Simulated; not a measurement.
ZrSiO4 in space group I4_1/amd (No. 141; Zr on 4a, Si on 4b, O on 16h), PBE (plane waves, PAW), all energies at zero smearing, with the estimated change up to a 700 eV cutoff added, with one set of potentials and settings (totals compare only within such a set). Cell of 12 atoms (2 Zr, 2 Si, 8 O): -14196.488 eV.

| element | reference phase | E (eV/atom) |
|---|---|---|
| Zr | P6_3/mmc, 2 atoms in the cell | -4183.8362 |
| Si | Fd-3m, 2 atoms in the cell | -635.8096 |
| O | C2/m, 4 atoms in the cell, spin-polarised | -565.0000 |

Formation energy per atom, worked out: (-14196.488 − 2×(-4183.8362) − 2×(-635.8096) − 8×(-565.0000))/12 = -3.100 eV/atom (-299 kJ per mol of atoms), at 0 K, without zero-point energy or fitted corrections.

The cell was relaxed with PBE under the symmetry of its start. No spin polarisation was allowed. The references are the lowest solids computed at this level, not always the standard phases (solids in place of the gases).

Potentials: the later of the program's two PAW sets.
